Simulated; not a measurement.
Computed properties of TaRe₃

TaRe₃:
Space group I4/mmm (No. 139); a = b = 3.9417 Å, c = 7.9050 Å, α = β = γ = 90.00°

| atom | site | symmetry | x | y | z |
|---|---|---|---|---|---|
| Re | 2b | 4/mmm | 0.0000 | 0.0000 | 0.5000 |
| Re | 4d | -4m2 | 0.0000 | 0.5000 | 0.2500 |
| Ta | 2a | 4/mmm | 0.0000 | 0.0000 | 0.0000 |
(The calculation used a cell of 4 atoms; values per cell refer to that cell.)

Space group I4/mmm (No. 139); conventional cell a = b = 3.9417 Å, c = 7.9050 Å, α = β = γ = 90.00°.

Method: PBEsol (plane waves, PAW). Geometry: relaxed at this level of theory. Other levels are named where they apply.

### Cell and energy

```json
{
 "volume_per_atom": "15.35 Å³",
 "density": "20.00 g/cm³",
 "Formation energy from the elements (no fitted shifts)": "10 kJ/mol of atoms"
}
```

### Electronic structure

```json
{
 "electronic_character": "metallic (no gap)",
 "Density of states at the Fermi level": "0.96 states/eV per atom (mean over ±0.08 eV)",
 "Gap with spin–orbit coupling": "none (metallic)"
}
```

### Mechanics

```json
{
  "Bulk modulus (Birch–Murnaghan fit)": "329 GPa",
  "Pressure derivative B′": "4.2"
}
```

### Phonons

```json
{
  "highest_zone_centre_frequency": "229 cm^-1",
  "zone_centre_stability": "no imaginary mode at Γ"
}
```

A made-up cell: these elements were put on the sites of a structure type; neither database checked (COD, Materials Project) lists it. Its standing as an ambient phase is unchecked. The PBEsol relaxation kept the symmetry of its start. No spin polarisation was allowed. As this level gives no gap, phonon frequencies hold no LO–TO term and depend on the k-mesh and smearing (Fermi–Dirac, 0.1 eV here). Axis ratios of metals converge slowly with the k-mesh, so a and c are less sure than the volume. The references are the lowest solids computed at this level, not always the standard phases. Scalar-relativistic: spin–orbit coupling is off unless named, which matters more the heavier the elements.

Potentials: the earlier of the program's two PAW sets. The files were generated under PBE; for other functionals the program regenerates the frozen cores, and for LDA and PBEsol the local potential too.
